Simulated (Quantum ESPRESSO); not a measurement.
# Electric field gradients in MgCdTe2 (changed cell)

```xyz
4
Lattice="4.5675 0.0000 0.0000 0.0000 4.5675 0.0000 0.0000 0.0000 6.6203" Properties=species:S:1:pos:R:3 pbc="T T T"
Mg     2.2837     2.2837     3.3101
Cd     0.0000     0.0000     0.0000
Te     0.0000     2.2837     1.6920
Te     2.2837     0.0000     4.9282
```
The cell was made here from a computed Materials Project entry: strained by +2 % along the unique axis and by -1 % across it, atoms relaxed (PBE without dispersion, pw.x of a modified build of Quantum ESPRESSO, symmetry kept). The parent is MgCdTe2 in P-4m2; whether this form has been observed was not checked. Stability against distortions was not tested.

Principal values are ordered |Vxx| ≤ |Vyy| ≤ |Vzz|, η = (Vxx − Vyy)/Vzz, and C_Q = eQVzz/h is given by its size. Cores are frozen. Cd, Te had no test against all-electron runs. Spin–orbit coupling is left out, a limit on Te.

Quadrupole moments taken as inputs (sizes, barn, from the tables of PySCF and pymatgen): ²⁵Mg 0.199.

Question: What do the calculations give at each independent site (field gradients by PBE PAW (JTH datasets; density from pw.x of Quantum ESPRESSO, gradients reconstructed from it by a script), 20 Ha, k-mesh 5×5×4 through Γ)?

Answer: 
| site | site symmetry | Vzz (a.u.) | η_Q | ∣C_Q∣ (MHz) |
|---|---|---|---|---|
| Mg (atom 1) | -4m2 | under 0.02 | – | under 0.94 (²⁵Mg) |
| Cd (atom 2) | -4m2 | -0.101 | 0.00 | – |
| Te (atoms 3, 4) | 2mm | -1.068 | 0.55 | – |
